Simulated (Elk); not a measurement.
**EuHg2 (P6/mmm): Kerr rotation and ellipticity**

```
Eu Hg
1.0
     4.97000    0.00000    0.00000
    -2.48500    4.30415    0.00000
     0.00000    0.00000    3.70500
Eu Hg
1 2
Direct
  0.00000 0.00000 0.00000
  0.33333 0.66667 0.50000
  0.66667 0.33333 0.50000
```

The source of the geometry is a structure as deposited in COD; atoms and cell stay fixed.

Settings: LDA, 5×5×6 k mesh, Fermi–Dirac smearing of 0.05 eV. Elk is version 11.2.3 with local patches, all-electron APW+lo. Site moments are integrated in spheres about the atoms. Seed fields start moments on Eu1↑.

Spin–orbit coupling is on, with moments along z. The ground state is converged again, to looser thresholds, on a 8×8×9 mesh, where the moments are read and the optical conductivity of independent particles is summed with a Lorentzian width of 0.2 eV and a Drude term of the same width. θ + iε = −σxy/(σxx √(1 + 4πiσxx/ω)) for light along z, polarised along x, and the spin magnetisation along +z, which has the majority spins' angular momentum along −z.

```json
{"ħω (eV)": "0.40", "rotation θ (°)": "+0.163", "ellipticity ε (°)": "+0.169", "Re σxx (10¹⁵ s⁻¹)": "7.30", "ω Im σxy (10³⁰ s⁻²)": "-0.195"}
{"ħω (eV)": "0.60", "rotation θ (°)": "-0.027", "ellipticity ε (°)": "+0.178", "Re σxx (10¹⁵ s⁻¹)": "6.51", "ω Im σxy (10³⁰ s⁻²)": "+0.010"}
{"ħω (eV)": "0.80", "rotation θ (°)": "-0.051", "ellipticity ε (°)": "+0.103", "Re σxx (10¹⁵ s⁻¹)": "6.34", "ω Im σxy (10³⁰ s⁻²)": "+0.058"}
{"ħω (eV)": "1.00", "rotation θ (°)": "-0.175", "ellipticity ε (°)": "-0.002", "Re σxx (10¹⁵ s⁻¹)": "5.47", "ω Im σxy (10³⁰ s⁻²)": "+0.219"}
{"ħω (eV)": "1.20", "rotation θ (°)": "-0.020", "ellipticity ε (°)": "-0.269", "Re σxx (10¹⁵ s⁻¹)": "4.91", "ω Im σxy (10³⁰ s⁻²)": "+0.006"}
{"ħω (eV)": "1.40", "rotation θ (°)": "+0.331", "ellipticity ε (°)": "-0.133", "Re σxx (10¹⁵ s⁻¹)": "5.07", "ω Im σxy (10³⁰ s⁻²)": "-0.407"}
{"ħω (eV)": "1.60", "rotation θ (°)": "+0.325", "ellipticity ε (°)": "+0.165", "Re σxx (10¹⁵ s⁻¹)": "4.86", "ω Im σxy (10³⁰ s⁻²)": "-0.418"}
{"ħω (eV)": "1.80", "rotation θ (°)": "+0.107", "ellipticity ε (°)": "+0.374", "Re σxx (10¹⁵ s⁻¹)": "3.91", "ω Im σxy (10³⁰ s⁻²)": "+0.006"}
{"ħω (eV)": "2.00", "rotation θ (°)": "-0.240", "ellipticity ε (°)": "+0.188", "Re σxx (10¹⁵ s⁻¹)": "3.47", "ω Im σxy (10³⁰ s⁻²)": "+0.277"}
{"ħω (eV)": "2.20", "rotation θ (°)": "-0.063", "ellipticity ε (°)": "-0.150", "Re σxx (10¹⁵ s⁻¹)": "3.45", "ω Im σxy (10³⁰ s⁻²)": "+0.039"}
{"ħω (eV)": "2.39", "rotation θ (°)": "+0.204", "ellipticity ε (°)": "-0.022", "Re σxx (10¹⁵ s⁻¹)": "3.30", "ω Im σxy (10³⁰ s⁻²)": "-0.194"}
{"ħω (eV)": "2.59", "rotation θ (°)": "+0.219", "ellipticity ε (°)": "+0.106", "Re σxx (10¹⁵ s⁻¹)": "3.27", "ω Im σxy (10³⁰ s⁻²)": "-0.198"}
{"ħω (eV)": "2.79", "rotation θ (°)": "+0.217", "ellipticity ε (°)": "+0.222", "Re σxx (10¹⁵ s⁻¹)": "3.28", "ω Im σxy (10³⁰ s⁻²)": "-0.208"}
{"ħω (eV)": "2.99", "rotation θ (°)": "+0.162", "ellipticity ε (°)": "+0.309", "Re σxx (10¹⁵ s⁻¹)": "3.36", "ω Im σxy (10³⁰ s⁻²)": "-0.194"}
{"ħω (eV)": "3.19", "rotation θ (°)": "+0.077", "ellipticity ε (°)": "+0.436", "Re σxx (10¹⁵ s⁻¹)": "3.71", "ω Im σxy (10³⁰ s⁻²)": "-0.193"}
{"ħω (eV)": "3.39", "rotation θ (°)": "-0.125", "ellipticity ε (°)": "+0.491", "Re σxx (10¹⁵ s⁻¹)": "3.94", "ω Im σxy (10³⁰ s⁻²)": "+0.005"}
{"ħω (eV)": "3.59", "rotation θ (°)": "-0.185", "ellipticity ε (°)": "+0.378", "Re σxx (10¹⁵ s⁻¹)": "4.23", "ω Im σxy (10³⁰ s⁻²)": "+0.161"}
{"ħω (eV)": "3.79", "rotation θ (°)": "-0.348", "ellipticity ε (°)": "+0.425", "Re σxx (10¹⁵ s⁻¹)": "4.10", "ω Im σxy (10³⁰ s⁻²)": "+0.480"}
{"ħω (eV)": "3.99", "rotation θ (°)": "-0.472", "ellipticity ε (°)": "+0.157", "Re σxx (10¹⁵ s⁻¹)": "4.05", "ω Im σxy (10³⁰ s⁻²)": "+0.742"}
{"ħω (eV)": "4.19", "rotation θ (°)": "-0.267", "ellipticity ε (°)": "+0.150", "Re σxx (10¹⁵ s⁻¹)": "3.82", "ω Im σxy (10³⁰ s⁻²)": "+0.456"}
{"ħω (eV)": "4.39", "rotation θ (°)": "-0.440", "ellipticity ε (°)": "+0.230", "Re σxx (10¹⁵ s⁻¹)": "3.40", "ω Im σxy (10³⁰ s⁻²)": "+0.738"}
{"ħω (eV)": "4.59", "rotation θ (°)": "-0.520", "ellipticity ε (°)": "-0.082", "Re σxx (10¹⁵ s⁻¹)": "3.06", "ω Im σxy (10³⁰ s⁻²)": "+0.651"}
{"ħω (eV)": "4.79", "rotation θ (°)": "-0.283", "ellipticity ε (°)": "-0.126", "Re σxx (10¹⁵ s⁻¹)": "2.87", "ω Im σxy (10³⁰ s⁻²)": "+0.292"}
{"ħω (eV)": "4.99", "rotation θ (°)": "-0.227", "ellipticity ε (°)": "-0.044", "Re σxx (10¹⁵ s⁻¹)": "2.59", "ω Im σxy (10³⁰ s⁻²)": "+0.237"}
{"ħω (eV)": "5.19", "rotation θ (°)": "-0.266", "ellipticity ε (°)": "+0.010", "Re σxx (10¹⁵ s⁻¹)": "2.26", "ω Im σxy (10³⁰ s⁻²)": "+0.269"}
{"ħω (eV)": "5.39", "rotation θ (°)": "-0.306", "ellipticity ε (°)": "-0.053", "Re σxx (10¹⁵ s⁻¹)": "2.11", "ω Im σxy (10³⁰ s⁻²)": "+0.251"}
{"ħω (eV)": "5.59", "rotation θ (°)": "-0.371", "ellipticity ε (°)": "-0.012", "Re σxx (10¹⁵ s⁻¹)": "2.05", "ω Im σxy (10³⁰ s⁻²)": "+0.318"}
{"ħω (eV)": "5.79", "rotation θ (°)": "-0.366", "ellipticity ε (°)": "-0.186", "Re σxx (10¹⁵ s⁻¹)": "1.86", "ω Im σxy (10³⁰ s⁻²)": "+0.205"}
{"ħω (eV)": "5.99", "rotation θ (°)": "-0.307", "ellipticity ε (°)": "-0.195", "Re σxx (10¹⁵ s⁻¹)": "1.77", "ω Im σxy (10³⁰ s⁻²)": "+0.154"}
{"ħω (eV)": "6.19", "rotation θ (°)": "-0.325", "ellipticity ε (°)": "-0.262", "Re σxx (10¹⁵ s⁻¹)": "1.84", "ω Im σxy (10³⁰ s⁻²)": "+0.172"}
{"ħω (eV)": "6.39", "rotation θ (°)": "-0.165", "ellipticity ε (°)": "-0.385", "Re σxx (10¹⁵ s⁻¹)": "1.99", "ω Im σxy (10³⁰ s⁻²)": "+0.066"}
{"ħω (eV)": "6.59", "rotation θ (°)": "+0.038", "ellipticity ε (°)": "-0.215", "Re σxx (10¹⁵ s⁻¹)": "2.08", "ω Im σxy (10³⁰ s⁻²)": "-0.064"}
{"ħω (eV)": "6.78", "rotation θ (°)": "-0.111", "ellipticity ε (°)": "+0.100", "Re σxx (10¹⁵ s⁻¹)": "2.06", "ω Im σxy (10³⁰ s⁻²)": "+0.111"}
{"ħω (eV)": "6.98", "rotation θ (°)": "-0.597", "ellipticity ε (°)": "-0.223", "Re σxx (10¹⁵ s⁻¹)": "2.04", "ω Im σxy (10³⁰ s⁻²)": "+0.462"}
```

Q: What spin and orbital moments go with this spectrum?

A: Site moments (μB): Eu1 6.70, Hg2 0.00, Hg3 0.00. Cell moment 6.99 μB. Orbital moments in the spheres (μB, signed like the spin moments): Eu1 -0.228, Hg2 -0.001, Hg3 -0.001.

Elk makes no search for lower states. An unnamed-code run of the same cell ends with similar spin moments, but no second code checked the orbital moments or the optical spectrum, which moves with the basis, the empty states and the mesh. Without U a semilocal functional puts the f levels too near the Fermi level, which can change moments and the order of magnetic states; site and cell moments are spin moments. With open f shells a run can end in a state that isn't the lowest. Elk adds the coupling by second variation, which makes splittings of heavy p states low. The magnetic state is the one that this cell and start allow. It needn't be the compound's measured order, which may need a larger cell or be absent.

Timing: the Elk run behind this (3 atoms in its input) needed 3 min of wall time on 2 threads of Arm Neoverse V2. Launch command: `OMP_NUM_THREADS=2 elk`. The host was shared with other jobs, which can slow a run.
